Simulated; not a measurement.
**Question.** Volume from PBEsol minus that from r²SCAN (% of the latter), each on its own relaxed cell (plane waves, PAW; no spin–orbit coupling, no Hubbard U), over 22 phases of the class «rare-earth compounds»: what sign and size do you expect?

**Answer.** Mean -3.4 %, median -3.4 %, mean absolute 3.4 %; eight in ten lie between -5.0 and -2.0 %, and 0 % are above zero.

Some cases that may be named, with their rank among the 22 from the lowest: La3In, Cu3Au type -6.3 % (rank 1); LaZn, CsCl type -5.1 % (rank 2); LaGa2, P6/mmm (La on 1a, Ga on 2d) -3.5 % (rank 11); LuBi, rock salt -3.2 % (rank 12); LaB6, Pm-3m (La on 1a, B on 6f) -1.6 % (rank 21); LuF3, P-3c1 (Lu on 6f, F on 2a, F on 4d, F on 12g) -0.6 % (rank 22).

The phases are those computed here (of each formula those with measured values and the lowest at some level), not a balanced benchmark, and neither functional is the truth. Pairs that end in unlike spin orders or unlike minima (c/a over 6 % apart, 30 % for weakly bound crystals), magnets with 4f shells, solids of gases and phases set aside for tests are left out.

Some phases hold 4f electrons in the valence (LuBi and LuF3 a full shell); where such a shell is partly filled, a lower state may exist.

Standing as an ambient phase not checked: La3In, Cu3Au type; LaZn, CsCl type; LaGa2, P6/mmm (La on 1a, Ga on 2d); LuBi, rock salt; LuF3, P-3c1 (Lu on 6f, F on 2a, F on 4d, F on 12g). All cells were relaxed under the symmetry of their starts (and spin orders); stability against distortions was not tested throughout. Scalar-relativistic: spin–orbit coupling is off unless named, which matters more the heavier the elements.

Potentials: the later of the program's two PAW sets.

The program is a plane-wave DFT code.
